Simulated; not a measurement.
**Question.** PbI2 in space group R-3m (No. 166; Pearson symbol hR9) is relaxed with the unnamed program at the LDA level (PAW). What lattice parameters of the conventional cell result?

**Answer.** a = 4.465 Å, c = 61.301 Å.

**Question.** Give the free coordinates with the occupied sites.

**Answer.** In one choice of origin and axes:

```
atom  site  symmetry       x       y       z
----  ----  --------  ------  ------  ------
Pb      6c        3m  0.0000  0.0000  0.4446
Pb      3a       -3m  0.0000  0.0000  0.0000
I       6c        3m  0.0000  0.0000  0.3638
I       6c        3m  0.0000  0.0000  0.1417
I       6c        3m  0.0000  0.0000  0.2525
```

**Question.** Is it a metal or does it have a gap at this level?

**Answer.** A gap of 1.92 eV, direct.

The workflow started from a Materials Project entry (that database holds measured and hypothetical structures alike); the Crystallography Open Database files this formula in space group No. 166, but the cells were not matched. It is not the phase usual at ambient conditions (space group No. 164). Symmetry was held in the LDA relaxation; its stability against distortions is not shown here. A crystal of weakly bound layers computed without a dispersion correction: the cell and the soft elastic constants depend strongly on that. Spin–orbit coupling is left out wherever it is not named.

Potentials: the later of the program's two PAW sets.
